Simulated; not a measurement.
Consider the following.

LiOsO3:
```
CELL_PARAMETERS angstrom
      2.51835     1.45397     4.40848
     -2.51835     1.45397     4.40848
      0.00000    -2.90794     4.40848
ATOMIC_POSITIONS crystal
  Li 0.71580 0.71580 0.71580
  Li 0.21580 0.21580 0.21580
  Os 0.49978 0.49978 0.49978
  Os 0.99978 0.99978 0.99978
  O  0.37961 0.12139 0.75561
  O  0.75561 0.37961 0.12139
  O  0.12139 0.75561 0.37961
  O  0.25561 0.62139 0.87961
  O  0.87961 0.25561 0.62139
  O  0.62139 0.87961 0.25561
```
The run is spin-polarised.

This is the PBEsol-relaxed structure.

All from PBEsol in a plane-wave PAW code, unless another level is named. Give the magnetic order.

antiferromagnetic.

Space group R3c. The first step of the workflow began from a Materials Project structure, measured or hypothetical; the Crystallography Open Database copy checked does not list it. Whether it is the stable phase at ambient conditions was not checked. The cell was relaxed with PBEsol under the symmetry of its start, as lowered by the spin order; whether a distortion lowers the energy is not shown. The final state is antiferromagnetic, chosen from 5 collinear starts compared on coarse meshes (ties went to the first, and starts can fall back to one state), not a proven ground state. No Hubbard U is applied. Scalar-relativistic: spin–orbit coupling is off unless named, which matters more the heavier the elements.

Potentials: the later of the program's two PAW sets.
